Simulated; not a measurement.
Method: DFT PBE, scalar-relativistic, plane waves, PAW. No spin polarisation.

A search for Na2In2Sn3 relaxed 23 candidates briefly (structure types from databases with the species swapped and random cells on Wyckoff sites, of up to 7 atoms) and refined the best few, then tested the leader with random kicks and phonons.

The zero of energy is the elements' standard structures at the same level; no fitted shifts are applied. The references include grey tin.

**Question.** What did the search find?

**Answer.** Space group P-4m2 (No. 115), tetragonal, a = 4.548 Å, c = 9.981 Å. Na on its first site has 4 In at 3.35 Å and 4 Sn at 3.44 Å; Na on its second site has 8 Sn at 3.22–3.31 Å and 4 In at 3.40 Å; around In lie 6 Sn at 3.22–3.40 Å and 4 Na at 3.35–3.40 Å; Sn on a site of symmetry 2mm is surrounded by 4 In at 3.22 Å, 2 Sn at 3.31 Å and 4 Na at 3.31–3.44 Å; Sn on a site of symmetry -4m2 is surrounded by 4 Na at 3.22 Å, 4 Sn at 3.31 Å and 4 In at 3.40 Å. It came from a random cell (P-4m2). The next of the refined candidates lies 13 meV/atom higher, a margin that mesh noise or the functional's error could turn. Its energy over the elements is −0.06 eV/atom, and it has no gap on the mesh. Its phonons show no mode under −5 cm⁻¹ on the q points computed, but dip to 7i cm⁻¹ between them, so its stability is open. With its atoms moved at random it came back. 4 other screened cells within 0.15 eV/atom of the leader went unrefined.

```xyz
7
Lattice="4.5484 0.0000 0.0000 0.0000 4.5484 0.0000 0.0000 0.0000 9.9810" Properties=species:S:1:pos:R:3 pbc="T T T"
Na    0.0000    0.0000    4.9905
Na    0.0000    0.0000    0.0000
In    0.0000    2.2742    2.5333
In    2.2742    0.0000    7.4477
Sn    0.0000    2.2742    7.5762
Sn    2.2742    0.0000    2.4048
Sn    2.2742    2.2742    0.0000
```

It is the lowest that this search found, not a proven ground state; larger cells weren't tried, and a mixture of other phases may lie lower. The runs of the search kept here took about 230 CPU minutes on Arm Neoverse V1, a shared host. Some candidate types were left out of the draw beforehand, so a known form may be missing.
